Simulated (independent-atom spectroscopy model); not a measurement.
# X-ray reflectivity of PbS / Al₂O₃

Calculated: specular X-ray reflectivity by Parratt recursion with Névot-Croce roughness and Henke factors; no beam divergence or background; θ is the grazing angle of incidence, not 2θ. Photon energy 8047.8 eV; layers from the top.

```
layer  density (g/cm³)  thickness (nm)  roughness of its top (nm)
  PbS             7.05            29.2                        0.7
Al₂O₃             3.95       substrate                       0.99
```

```tsv
θ (°)	log₁₀ R
0.08	-0.02
0.11	-0.03
0.14	-0.04
0.17	-0.05
0.2	-0.06
0.23	-0.08
0.26	-0.10
0.29	-0.14
0.32	-0.22
0.35	-0.46
0.38	-0.93
0.41	-1.00
0.44	-1.37
0.47	-1.65
0.5	-1.57
0.53	-1.73
0.56	-2.11
0.59	-2.19
0.62	-2.09
0.65	-2.21
0.68	-2.54
0.71	-2.70
0.74	-2.58
0.77	-2.60
0.8	-2.82
0.83	-3.10
0.86	-3.07
0.89	-2.99
0.92	-3.08
0.95	-3.34
0.98	-3.51
1.01	-3.43
1.04	-3.40
1.07	-3.53
1.1	-3.77
1.13	-3.87
1.16	-3.79
1.19	-3.80
1.22	-3.95
1.25	-4.16
```

The reflectivity stays below one half from 0.35° on. Away from its ends the grid shows 6 minima deeper than 0.02 in log₁₀ R, and log₁₀ R is -4.2 at 1.25°.
